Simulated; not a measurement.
Data:

NaF:
```cif
data_F4Na4
_chemical_formula_sum 'Na4 F4'
_space_group_name_H-M_alt 'Fm-3m'
_space_group_IT_number 225
_space_group_name_Hall '-F 4 2 3'
_cell_length_a 4.50317
_cell_length_b 4.50317
_cell_length_c 4.50317
_cell_angle_alpha 90.000
_cell_angle_beta 90.000
_cell_angle_gamma 90.000
loop_
_atom_site_label
_atom_site_type_symbol
_atom_site_symmetry_multiplicity
_atom_site_Wyckoff_symbol
_atom_site_fract_x
_atom_site_fract_y
_atom_site_fract_z
_atom_site_occupancy
Na1 Na 4 a 0.00000 0.00000 0.00000 1
F1 F 4 b 0.50000 0.50000 0.50000 1
```
(The calculation used a cell of 2 atoms; values per cell refer to that cell.)

This is the LDA-relaxed structure.

**Question.** All from LDA in a plane-wave PAW code, unless another level is named. Predict the Born charges (a third of the trace).

**Answer.** Na +1.00, F -1.00 e.

**Question.** Next, the static dielectric constant ε0 (ions relaxed, cell fixed)?

**Answer.** 4.65.

**Question.** Predict the electronic dielectric constant ε∞ (DFPT).

**Answer.** 1.93.

The cell was relaxed with LDA under the symmetry of its start; phonons on a q-mesh show no instability.

Potentials: the later of the program's two PAW sets.
